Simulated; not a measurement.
Given:

RbAg3S2:
```xyz
12
Lattice="8.0344 2.1492 0.0000 -8.0344 2.1492 0.0000 -3.6543 0.0000 8.0719" Properties=species:S:1:pos:R:3 pbc="T T T"
Rb    -6.0487     2.1492     0.3336
Rb     2.3944     2.1492     7.7383
Ag    -0.8106     2.1492     5.2520
Ag    -2.8437     2.1492     2.8199
Ag     1.5249     2.1492     3.3354
Ag    -5.1792     2.1492     4.7365
Ag    -8.5450     2.1492     3.2719
Ag     4.8907     2.1492     4.8000
S     -7.4462     2.1492     5.6828
S      3.7920     2.1492     2.3892
S     -0.5178     2.1492     1.8314
S     -3.1365     2.1492     6.2406
```

This is the r²SCAN-relaxed structure.

Task: All from r²SCAN (plane waves, PAW), unless another level is named. Predict the Bader charges.

Result: Rb +0.82, Ag +0.29 to +0.31, S -0.88 to -0.85 e.

Space group C2/m. The first step of the workflow began from a Materials Project structure, measured or hypothetical; the Crystallography Open Database copy checked does not list it. Its standing as an ambient phase is unchecked. The cell was relaxed with r²SCAN under the symmetry of its start; whether a distortion lowers the energy is not shown. No spin polarisation was allowed.

Potentials: the later of the program's two PAW sets.
